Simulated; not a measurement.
Mo₂CTe₂:
```
CELL_PARAMETERS angstrom
      3.27106     0.00000     0.00000
     -1.63553     2.83282     0.00000
      0.00000     0.00000    39.00000
ATOMIC_POSITIONS crystal
  Te 0.00000 0.00000 0.41813
  Mo 0.66667 0.33333 0.47076
  C  0.00000 0.00000 0.50000
  Mo 0.33333 0.66667 0.52924
  Te 0.00000 0.00000 0.58187
```
The layer is periodic in x and y and isolated along z.

In-plane strain on the PBE-relaxed layer, atoms relaxed; plane-wave PAW PBE. Strained cells keep their symmetry and size, so buckling under compression is not allowed; words on stability below refer to the unstrained layer.

| strain x / y (%) | ΔE (meV/atom) | tension xx (N/m) | tension yy (N/m) | thickness (Å) | work function (eV) |
|---|---|---|---|---|---|
| -4 / -4 | 55.8 | -13.06 | -13.06 | 6.61 | 3.69 |
| -2 / -2 | 13.2 | -6.00 | -6.00 | 6.48 | 3.77 |
| -1 / 0 | 1.3 | -2.21 | -0.58 | 6.41 | 3.86 |
| 0 / 0 | 0.0 | 0.00 | 0.00 | 6.39 | 3.89 |
| 1 / 0 | 1.2 | 1.98 | 0.57 | 6.36 | 3.91 |
| 2 / 2 | 11.6 | 4.77 | 4.77 | 6.29 | 3.99 |
| 4 / 4 | 44.0 | 8.67 | 8.67 | 6.19 | 4.07 |

Space group P-3m1 (M2XT2 MXene (hcp sites)-type). The layer was typed in or built on a layer type; whether it exists free-standing was not checked. The cell was relaxed with PBE under the symmetry of its start; its stability against distortions is not shown here. No spin polarisation was allowed. Spin–orbit coupling is left out wherever it is not named.

Potentials: the later of the program's two PAW sets.
